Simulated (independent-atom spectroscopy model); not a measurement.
## HoAgGe: neutron scattering length density

Material: HoAgGe, density 9.452 g/cm³ (from a cell in the Crystallography Open Database). Calculated from tabulated bound coherent scattering lengths (real part) and cross sections, with absorption scaled as 1/v; nuclear scattering only. The tabulated length and coherent cross section of Ho come from different measurements.

Wavelength 6 Å.

| Quantity | Value |
| --- | --- |
| Scattering length density | 3.72 × 10⁻⁶ Å⁻² |
| Absorption coefficient | 7.16 cm⁻¹ |
| Incoherent coefficient | 0.0185 cm⁻¹ |
| N × coherent cross section (no crystal structure) | 0.344 cm⁻¹ |
| 1/e length, absorption and incoherent | 1.39 mm |
| X-ray scattering length density at Cu Kα (rₑNΣf₁, Henke) | 60.0 × 10⁻⁶ Å⁻² |
